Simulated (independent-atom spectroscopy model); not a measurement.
Simulated: specular X-ray reflectivity by Parratt recursion with Névot-Croce roughness and Henke factors; no beam divergence or background; θ is the grazing angle of incidence, not 2θ. Photon energy 8047.8 eV (λ = 1.5406 Å).

Q: A film of CuO lies on Si (density 2.33 g/cm³, roughness 0.5 nm). What thickness, density and surface roughness give this curve?

| θ (°) | log₁₀ R |
| --- | --- |
| 0.08 | 0.00 |
| 0.11 | -0.01 |
| 0.14 | -0.01 |
| 0.17 | -0.01 |
| 0.2 | -0.01 |
| 0.23 | -0.02 |
| 0.26 | -0.02 |
| 0.29 | -0.03 |
| 0.32 | -0.08 |
| 0.35 | -1.14 |
| 0.38 | -0.66 |
| 0.41 | -1.42 |
| 0.44 | -1.41 |
| 0.47 | -1.24 |
| 0.5 | -1.86 |
| 0.53 | -2.14 |
| 0.56 | -1.68 |
| 0.59 | -1.88 |
| 0.62 | -2.72 |
| 0.65 | -2.33 |
| 0.68 | -2.06 |
| 0.71 | -2.33 |
| 0.74 | -3.12 |
| 0.77 | -2.65 |
| 0.8 | -2.40 |
| 0.83 | -2.64 |
| 0.86 | -3.37 |
| 0.89 | -3.00 |
| 0.92 | -2.70 |
| 0.95 | -2.86 |
| 0.98 | -3.50 |
| 1.01 | -3.38 |
| 1.04 | -2.99 |
| 1.07 | -3.05 |
| 1.1 | -3.56 |
| 1.13 | -3.77 |
| 1.16 | -3.29 |
| 1.19 | -3.24 |
| 1.22 | -3.60 |
| 1.25 | -4.09 |

A: The curve was made with thickness 33 nm, density 5.73 g/cm³ and roughness 0.31 nm. In a fit the fringe spacing fixes the thickness, the fringe contrast, and the critical angle where the film's is the higher one, the density, and the decay at high angle the roughness. Three successive clear minima on this grid, from 0.86° to 1.13°, give λ/(2Δsin θ) ≈ 33 nm without a refraction correction.
